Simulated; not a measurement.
The relaxed structure here is a generated cell of WSe2: the first start was made by a random draw of sites in a space group, and the end was not matched to a known phase here, so it may be hypothetical. Known forms of WSe2 include space group No. 194.

One stationary structure of WSe₂. Method: PBE (plane waves to 420 eV, PAW, scalar-relativistic).

```cif
data_Se6W3
_chemical_formula_sum 'Se6 W3'
_space_group_name_H-M_alt 'P 1'
_space_group_IT_number 1
_cell_length_a 6.52860
_cell_length_b 6.52860
_cell_length_c 6.52860
_cell_angle_alpha 60.000
_cell_angle_beta 60.000
_cell_angle_gamma 60.000
loop_
_space_group_symop_operation_xyz
  'x, y, z'
loop_
_atom_site_label
_atom_site_type_symbol
_atom_site_fract_x
_atom_site_fract_y
_atom_site_fract_z
_atom_site_occupancy
Se1 Se 0.26519 0.73481 0.73481 1
Se2 Se 0.73481 0.26519 0.26519 1
Se3 Se 0.73481 0.26519 0.73481 1
Se4 Se 0.26519 0.73481 0.26519 1
Se5 Se 0.73481 0.73481 0.26519 1
Se6 Se 0.26519 0.26519 0.73481 1
W1 W 0.25000 0.25000 0.25000 1
W2 W 0.75000 0.75000 0.75000 1
W3 W 0.00000 0.00000 0.00000 1
```

Q: Determine the symmetry and give the standard cell with its independent sites.

A: Space group Fm-3m (No. 225); a = b = c = 9.2328 Å, α = β = γ = 90.00°

| atom | site | symmetry | x | y | z |
|---|---|---|---|---|---|
| Se | 24e | 4m.m | 0.0000 | 0.0000 | 0.2652 |
| W | 8c | -43m | 0.2500 | 0.2500 | 0.2500 |
| W | 4a | m-3m | 0.0000 | 0.0000 | 0.0000 |

Q: Give the shortest distances between elements (the closest pairs, up to four, under 3.6 Å).

A: Se–W 2.45 Å; Se–Se 3.07 Å.

```yaml
volume_per_atom: 21.86 Å³
band_gap: zero (metallic)
Density of states at the Fermi level: about 0.84 states/eV/atom (0.05 eV Fermi–Dirac broadening, 9×9×9 k-mesh)
magnetic_moment: net 0.68 μB/atom, ferromagnetic
```

Spin state reached: ferromagnetic (net 0.68 μB/atom); other spin orders were not run from this start.

The run could not lose the symmetry of its start, so the end can be a saddle point.
